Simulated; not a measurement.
# Rb₂YAuBr₆: zone-centre modes

The calculation used an electronic-structure code, DFT PBE, scalar-relativistic, plane waves, PAW. Settings: plane waves to 420 eV, k-mesh 4×4×4 (Γ-centred), Gaussian smearing 0.05 eV. Spin–orbit coupling is left out, which can shift energies with elements as heavy as these. No spin polarisation.

The starting cell (relaxed at this level; it needn't be the usual structure):

```xyz
10
Lattice="0.0000 5.6523 5.6523 5.6523 0.0000 5.6523 5.6523 5.6523 0.0000" Properties=species:S:1:pos:R:3 pbc="T T T"
Rb    8.4785    8.4785    8.4785
Rb    2.8262    2.8262    2.8262
Y     0.0000    0.0000    0.0000
Au    5.6523    5.6523    5.6523
Br    2.7940    5.6523    5.6523
Br    5.6523    5.6523    2.7940
Br    8.5107    5.6523    5.6523
Br    5.6523    2.7940    5.6523
Br    5.6523    8.5107    5.6523
Br    5.6523    5.6523    8.5107
```

Harmonic modes by finite displacements of 0.02 Å, without the LO–TO term.

(1) At this geometry, is the structure stable against these modes?

(2) List the wavenumbers in cm⁻¹.

Answers

(1) No: 3 modes are unstable, the strongest at 33i cm⁻¹.

(2) 33i, 33i, 33i, 0, 0, 0, 12, 12, 12, 21, 21, 21, 30, 30, 30, 30, 30, 30, 69, 69, 69, 97, 97, 97, 104, 104, 178, 179, 179, 179.

Cost: 1 run of about 1.9 core-minutes, on Arm Neoverse V2 (shared hosts).